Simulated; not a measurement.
**Ti: one structure**

Ti is modelled in the cubic space group Fd-3m, origin choice 1 (No. 227), the diamond structure, Pearson symbol cF8. Conventional cell: a = b = c = 5.865 Å, α = β = γ = 90.00°. Ti on 8a is coordinated by 4 Ti at 2.540 Å (tetrahedral). (Neighbours: up to the widest gap in distance over summed covalent radii, below 1.35, at either atom.)

Task: Compute the powder pattern for Cu Kα1 radiation (λ = 1.54056 Å).

Result: Simulated powder pattern, Cu Kα1, λ = 1.54056 Å (kinematic, ideal powder, no thermal factors, no anomalous dispersion; the 30 strongest lines at most, above 1 %, up to 2θ = 90°):

```tsv
2θ (°)	d (Å)	I/Imax (%)	hkl
26.30	3.386	100	(111)
43.61	2.073	70	(220)
51.65	1.768	40	(311)
63.39	1.466	10	(400)
69.85	1.345	15	(331)
80.10	1.197	19	(422)
86.07	1.129	11	(511)+(333)
```

Relaxed structure: PBEsol, magnetic, in a state not proven the lowest, no dispersion term. This is a model phase: the elements were set into a structure type, and it need not exist. By spglib and pymatgen, symprec 0.01 Å.
